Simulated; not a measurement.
Method: PBEsol, scalar-relativistic; no spin polarisation; PAW, 420 eV, Γ-centred 8×8×8 mesh, 0.05 eV Gaussian smearing; PAW files: the program's generated set soft_2.

A crystal of composition X3Rh, relaxed at this level of theory, gives this pattern between 10° and 80°.

Cu Kα1 powder pattern (kinematic, no thermal factors).
```
2θ (°)  relative intensity
 18.89                   6
 26.83                   5
 33.02                 100
 38.31                  51
 43.05                   3
 47.39                   3
 55.30                  36
 58.97                   2
 62.51                   1
 65.94                  43
 69.27                  12
 75.75                   2
```

Problem. Which lattice and cell does the pattern come from?

Solution. Cubic, space group Pm-3m (No. 221), a = 4.695 Å, b = 4.695 Å, c = 4.695 Å, α = 90.00°, β = 90.00°, γ = 90.00°. The line positions fix the lattice at most, not the space group, and lines under 1 % of the strongest aren't listed; this is the group of the computed cell.

A compound X3Rh has these computed properties.

| Property | Result |
| --- | --- |
| Band gap | zero (metallic) |
| Density of states at the Fermi level | about 2 states/(eV·atom) |
| f electrons (orthogonalised atomic orbitals) | X 0.58 |
| Formation energy from the elements (0 K, uncorrected) | 0.06 eV/atom (unstable against the elements) |
| Bulk modulus (Birch–Murnaghan) | 85 GPa |
| Pressure derivative B0′ | 3.8 |

Sites: X on 3c, Rh on 1a.

Problem. Which element is X?
A. Th
B. Pa
C. Ra
D. Ac

Solution. A. X is Th, so the compound is Th3Rh.

The structure was built from a prototype; whether the compound forms in it isn't claimed.

These numbers lack spin–orbit coupling.

Run times: 5 of the runs behind this (PBEsol single point; inputs of 4 atoms) took 1.3 to 4.3 s of wall time each (median 1.5 s), on 4 threads (processor not recorded). The program was a development build.
